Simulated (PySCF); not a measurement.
## What different calculations give for C4H7FO (SMILES CC1(F)COC1)

```csv
quantity,value,level,conditions
dipole moment,1.48 D,"CAM-B3LYP/def2-TZVP, PySCF",[1]
dipole moment,1.36 D,"PBE/def2-TZVP, PySCF",[1]
highest occupied level,-9.03 eV,"CAM-B3LYP/def2-TZVP, PySCF",[1]
highest occupied level,-5.95 eV,"PBE/def2-TZVP, PySCF",[1]
mean static polarisability,49.8 bohr³,"CAM-B3LYP/def2-TZVP, PySCF",[1]
mean static polarisability,52.2 bohr³,"PBE/def2-TZVP, PySCF",[1]
orbital gap,10.89 eV,"CAM-B3LYP/def2-TZVP, PySCF",[1]
orbital gap,6.14 eV,"PBE/def2-TZVP, PySCF",[1]
```

[1] gas phase, geometry PBE0-D3(BJ)/def2-SVP.

Each value carries the errors of the level beside it; levels differ from row to row.
